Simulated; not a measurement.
## CmAu₃ in the BiF3-type structure

Level of theory: DFT, PBEsol, scalar-relativistic, collinear spin; plane waves to 420 eV with PAW datasets, Γ-centred 8×8×8 mesh, 0.05 eV Gaussian smearing; PAW files: the program's generated set soft_2.

```
Cm Au
1.0
     0.00000    3.42377    3.42377
     3.42377    0.00000    3.42377
     3.42377    3.42377    0.00000
Cm Au
1 3
Direct
  0.00000 0.00000 0.00000
  0.50000 0.50000 0.50000
  0.25000 0.25000 0.25000
  0.75000 0.75000 0.75000
```

The cell came from substitution into a structure type; no database entry of this phase was matched, which doesn't show that none exists.

Magnetic state: ferromagnetic, site spin moments Cm 6.64 μB.

The cell is relaxed to zero pressure at this level.

Path: Γ–X–U | K–Γ–L–W–X, with Γ = (0.000, 0.000, 0.000), X = (0.500, 0.000, 0.500), U = (0.625, 0.250, 0.625), K = (0.375, 0.375, 0.750), L = (0.500, 0.500, 0.500), W = (0.500, 0.250, 0.750) in reciprocal vectors of the calculation's cell.

Question: Is it a metal or an insulator, and if it has a gap, where are the band edges on this path?

Answer: A metal: bands cross the Fermi level.

Levels between -4 and 4 eV from the Fermi level at the path's named points:
```tsv
point	spin	below E_F (eV)	above E_F (eV)
Γ	up	-3.85 -3.85 -3.85 -3.26 -3.26 -3.19 -3.19 -3.05 -2.75 -2.75 -2.75 -2.67 -2.67 -2.67	1.15 1.15 1.15 1.77 3.83
Γ	down	-3.75 -3.75 -3.75 -3.25 -3.25 -3.19 -3.19 -0.43	0.77 0.77 0.77 1.11 1.11 1.11 1.61 1.61 1.61 2.97 3.97
X	up	-3.48 -3.30 -3.13 -3.13 -3.05 -2.75 -2.75 -2.61 -2.39 -2.39 -2.38 -2.27 -2.01 -0.76	0.55 0.55 3.47 3.63 3.63
X	down	-4.00 -3.47 -3.28 -3.07 -3.07 -2.53 -2.41 -0.53	0.25 0.25 1.13 1.13 1.14 1.16 1.29 1.67 1.67
U and K	up	-3.75 -3.64 -3.37 -3.12 -2.82 -2.81 -2.68 -2.66 -2.41 -2.37 -2.23 -2.23 -2.03 -1.70	0.56 0.92 3.37 3.58
U and K	down	-3.62 -3.56 -3.11 -3.04 -2.41 -2.09 -1.94	0.56 0.68 1.07 1.17 1.22 1.22 1.25 1.43 1.78
L	up	-3.46 -3.46 -3.17 -3.17 -2.98 -2.66 -2.60 -2.49 -2.49 -2.23 -2.23 -1.85	0.46 0.46 2.41 2.63 3.39 3.39
L	down	-3.34 -3.34 -2.91 -2.91 -2.19	0.34 0.89 0.89 1.07 1.07 1.12 1.26 1.26 1.28 2.97 3.30
W	up	-3.77 -3.34 -3.34 -3.27 -2.77 -2.73 -2.73 -2.69 -2.43 -2.43 -1.97 -1.94 -1.60 -1.56 -1.56	2.60 2.60 3.56 3.58
W	down	-3.67 -3.29 -3.29 -2.81 -2.09 -1.65 -1.65 -1.55	1.13 1.13 1.20 1.20 1.20 1.21 1.23 3.23 3.23
```

Without a U the 5f levels of Cm lie too near the Fermi level, so their share of the states there, and what hangs on it, is overstated. For elements this heavy, spin–orbit coupling would shift levels and gaps; it isn't included here. The run wasn't fully tested for a lower electronic state. Site moments are of spin, integrated over atomic spheres. No antiparallel order was tried.

The run behind this (4 atoms in its input, 2 SCF iterations) took 28 s of wall time on 4 threads (processor not recorded). The program was a development build.
